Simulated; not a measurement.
Q: Each is relaxed and computed with plane-wave PAW r²SCAN. Which is the only one with a gap?
(A) V3Si2Mo3, R32 (V on 9d, Si on 6c, Mo on 9e)
(B) CaAg2Ge2, I4/mmm (Ag on 4d, Ge on 4e, Ca on 2a)
(C) Rb2VAgS4, Fddd (Rb on 16g, V on 8a, Ag on 8b, S on 32h)
(D) Si2W, Fddd (Si on 16f, W on 8a)

A: C, Rb2VAgS4, Fddd (Rb on 16g, V on 8a, Ag on 8b, S on 32h). Rb2VAgS4: gap 1.58 eV (indirect); Si2W: metal; V3Si2Mo3: metal; CaAg2Ge2: metal. Constructed cells (a structure type filled with these elements, in neither database checked): Si2W, Fddd (Si on 16f, W on 8a). Not the usual ambient phase: Si2W, Fddd (Si on 16f, W on 8a). Standing as an ambient phase not checked: Rb2VAgS4, Fddd (Rb on 16g, V on 8a, Ag on 8b, S on 32h); V3Si2Mo3, R32 (V on 9d, Si on 6c, Mo on 9e); CaAg2Ge2, I4/mmm (Ag on 4d, Ge on 4e, Ca on 2a). Perhaps ordered models of mixed-site phases: V3Si2Mo3, R32 (V on 9d, Si on 6c, Mo on 9e). All cells were relaxed under the symmetry of their starts (and spin orders); stability against distortions was not tested throughout. Rows with no word on spin ran without spin polarisation. Spin–orbit coupling is left out wherever it is not named.

Potentials: the later of the program's two PAW sets.
